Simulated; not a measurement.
CuCl:
```
CELL_PARAMETERS angstrom
      0.00000     2.67871     2.67871
      2.67871     0.00000     2.67871
      2.67871     2.67871     0.00000
ATOMIC_POSITIONS crystal
  Cu 0.00000 0.00000 0.00000
  Cl 0.75000 0.75000 0.75000
```

Relaxed with r²SCAN. Special points in fractions of this cell's reciprocal vectors: Γ (0.000, 0.000, 0.000); X (0.500, 0.000, 0.500); U (0.625, 0.250, 0.625); K (0.375, 0.375, 0.750); L (0.500, 0.500, 0.500); W (0.500, 0.250, 0.750).

**Question.** List the band energies nearest the valence-band maximum at these points for DFT-r²SCAN with PAW potentials.

**Answer.** In eV from the valence-band maximum; about four levels below and three above (degenerate sets whole), none deeper than 8.9 eV; … stands for higher levels left out; points with the same levels are listed once.

| k | below | above |
|---|---|---|
| Γ | -1.58 -1.58 0.00 0.00 0.00 | 0.96 … |
| X | -1.44 -1.38 -1.18 -1.18 | 3.65 4.86 9.38 |
| U | -1.50 -1.41 -1.08 -0.94 | 4.49 5.61 8.49 |
| L | -1.50 -1.50 -1.44 -0.60 -0.60 | 3.34 7.30 … |
| W | -1.68 -1.38 -1.18 -0.84 | 5.29 5.85 7.96 |

Space group F-43m (zinc blende). The cell was relaxed with r²SCAN under the symmetry of its start; phonons on a q-mesh show no instability. The run is not spin-polarised.

Potentials: the earlier of the program's two PAW sets.
